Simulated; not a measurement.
A starting guess for Sb:

```yaml
crystal:
  lattice:
    - [2.17271, 1.25441, 3.74778]
    - [-2.17271, 1.25441, 3.74778]
    - [0.00000, -2.50883, 3.74778]
  atoms:
    - { symbol: Sb, position: [0.23300, 0.23300, 0.23300] }
    - { symbol: Sb, position: [0.76700, 0.76700, 0.76700] }
```

Question: What pressure and largest force component does DFT-PBE+D3(BJ) with PAW potentials find here?

Answer: -0.6 GPa and 0.16 eV/Å.

Question: Cell and atoms are relaxed under the start's symmetry. What changes?

Answer: The volume shrinks by 2.4 % and the energy changes by -4 meV/atom; space group R-3m. Structure at the end of this first relaxation, on a coarse k-mesh:
```yaml
crystal:
  lattice:
    - [2.16427, 1.24954, 3.68465]
    - [-2.16427, 1.24954, 3.68465]
    - [0.00000, -2.49908, 3.68465]
  atoms:
    - { symbol: Sb, position: [0.23561, 0.23561, 0.23561] }
    - { symbol: Sb, position: [0.76439, 0.76439, 0.76439] }
```

The PBE+D3(BJ) relaxation kept the symmetry of its start. Scalar-relativistic: spin–orbit coupling is off unless named, which matters more the heavier the elements.

Potentials: the later of the program's two PAW sets.
